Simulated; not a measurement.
Starting cell, Mg2Si (antifluorite type, space group Fm-3m):

```
Mg2Si
1.0
    0.00000     3.16984     3.16984
    3.16984     0.00000     3.16984
    3.16984     3.16984     0.00000
Si Mg
1 2
Direct
  0.00000   0.00000   0.00000
  0.25000   0.25000   0.25000
  0.75000   0.75000   0.75000
```

In each cell atom 1 (Si, nearest neighbour Mg at 2.745 Å; its periodic images, 4.5 Å or more away, move with it) moves by s·(0.707, 0.707, 0.000) (along Cartesian [110]), the rest being held.

All values below come from r2SCAN (plane waves to 500 eV, PAW, scalar-relativistic). k mesh 7×7×7 (Γ-centred), Fermi-Dirac smearing 0.05 eV. Energies are smeared free energies. Mg2Si was relaxed with its symmetry unable to fall. The PAW data are the program's earlier set. ΔE is measured from the undisplaced structure.

The scan covers s from -0.550 to 0.550 Å in 11 points.

**Question.** Is this a single well or a double well?

**Answer.** A single well with its minimum at or next to zero displacement.

**Question.** Is the energy the same for equal positive and negative displacements?

**Answer.** Even: the same for both signs. With its periodic images moving along, the atom's site symmetry in this cell is m-3m.

**Question.** What is the energy change at s = 0.550 Å?

**Answer.** 945 meV/cell.

**Question.** What force acts on the atom along the line at s = -0.550 Å?

**Answer.** 3.93 eV/Å.

**Question.** What is the force constant k = d²E/ds² of this move at s = 0?

**Answer.** 5.28 eV/Å².

(A displaced cell: forces are minus the slopes of the energy, force constants its curvatures, and phonons follow from these.)
